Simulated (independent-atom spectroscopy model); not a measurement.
## X-ray reflectivity of Ni / VO₂ / GaP / Al / Si

Simulated: specular X-ray reflectivity by Parratt recursion with Névot-Croce roughness and Henke factors; no beam divergence or background; θ is the grazing angle of incidence, not 2θ. Photon energy 8047.8 eV; layers from the top.

| layer | density (g/cm³) | thickness (nm) | roughness of its top (nm) |
| --- | --- | --- | --- |
| Ni | 8.85 | 6.89 | 0.11 |
| VO₂ | 4.25 | 27.6 | 0.11 |
| GaP | 3.79 | 25.1 | 0.33 |
| Al | 2.43 | 17.6 | 0.21 |
| Si | 2.33 | substrate | 0.68 |

```
θ (°)  log₁₀ R
 0.06     0.00
 0.07     0.00
 0.08     0.00
 0.09     0.00
  0.1    -0.01
 0.11    -0.01
 0.12    -0.01
 0.13    -0.01
 0.14    -0.01
 0.15    -0.01
 0.16    -0.01
 0.17    -0.01
 0.18    -0.01
 0.19    -0.01
  0.2    -0.01
 0.21    -0.01
 0.22    -0.01
 0.23    -0.02
 0.24    -0.02
 0.25    -0.02
 0.26    -0.02
 0.27    -0.03
 0.28    -0.04
 0.29    -0.05
  0.3    -0.07
 0.31    -0.12
 0.32    -0.18
 0.33    -0.19
 0.34    -0.19
 0.35    -0.22
 0.36    -0.27
 0.37    -0.30
 0.38    -0.33
 0.39    -0.37
  0.4    -0.43
 0.41    -0.49
 0.42    -0.51
 0.43    -0.51
 0.44    -0.52
 0.45    -0.57
```

The reflectivity stays below one half from 0.37° on. Away from its ends the grid shows no minima deeper than 0.02 in log₁₀ R, and log₁₀ R is -0.6 at 0.45°.
